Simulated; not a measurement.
ZrO$_{2}$ in space group Pnma (No. 62; Zr on 4c, O on 4c, O on 4c), the unnamed program at the LDA level (PAW), all energies at zero smearing, with the estimated change up to a 700 eV cutoff added, with one set of potentials and settings (totals compare only within such a set). Cell of 12 atoms (4 Zr, 8 O): -20774.357 eV.

```csv
element,reference phase,E (eV/atom)
Zr,"P6/mmm, 3 atoms in the cell",-4077.4793
O,"C2/m, 4 atoms in the cell, spin-polarised",-552.6518
```

Formation energy per atom, worked out: (-20774.357 − 4×(-4077.4793) − 8×(-552.6518))/12 = -3.602 eV/atom (-348 kJ per mol of atoms), at 0 K, without zero-point energy or fitted corrections.

The first step of the workflow began from a Materials Project structure, measured or hypothetical; the Crystallography Open Database copy checked does not list it. It is not the phase usual at ambient conditions (space group No. 14). Symmetry was held in the LDA relaxation; whether a distortion lowers the energy is not shown. The run is not spin-polarised. The references are the lowest solids computed at this level, not always the standard phases (solids in place of the gases).

Potentials: the later of the program's two PAW sets.
